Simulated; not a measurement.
PbS:
```cif
data_Pb2S2
_chemical_formula_sum 'Pb2 S2'
_space_group_name_H-M_alt 'P 1'
_space_group_IT_number 1
_cell_length_a 6.16604
_cell_length_b 6.16604
_cell_length_c 4.26752
_cell_angle_alpha 90.000
_cell_angle_beta 90.000
_cell_angle_gamma 141.045
loop_
_space_group_symop_operation_xyz
  'x, y, z'
loop_
_atom_site_label
_atom_site_type_symbol
_atom_site_fract_x
_atom_site_fract_y
_atom_site_fract_z
_atom_site_occupancy
Pb1 Pb 0.87325 0.12675 0.75000 1
Pb2 Pb 0.12675 0.87325 0.25000 1
S1 S 0.64070 0.35930 0.75000 1
S2 S 0.35930 0.64070 0.25000 1
```

Relaxed with PBE+D3(BJ).

Decompose the optical modes at the zone centre into irreducible representations, and say which are infrared and Raman allowed.

Point group mmm: Γ_opt = 2Ag + 2B1g + B1u + B2u + 2B3g + B3u. Infrared: B1u, B2u, B3u. Raman: Ag, B1g, B3g.

Assign frequencies (DFPT, the unnamed program at the PBE+D3(BJ) level (PAW); without the LO–TO term).

B1g 30, B3g 46, B1u 52, Ag 73, B3u 78, B3g 151, B1g 156, B2u 188, Ag 209 cm⁻¹.

Subscripts of B labels follow the axes of the standard setting.

Space group Cmcm. The first step of the workflow began from a Materials Project structure, measured or hypothetical; the Crystallography Open Database copy checked does not list it. It is not the phase usual at ambient conditions (space group No. 225). The PBE+D3(BJ) relaxation kept the symmetry of its start; of distortions, only those at the zone centre were tested. Scalar-relativistic: spin–orbit coupling is off unless named, which matters more the heavier the elements.

Potentials: the later of the program's two PAW sets.
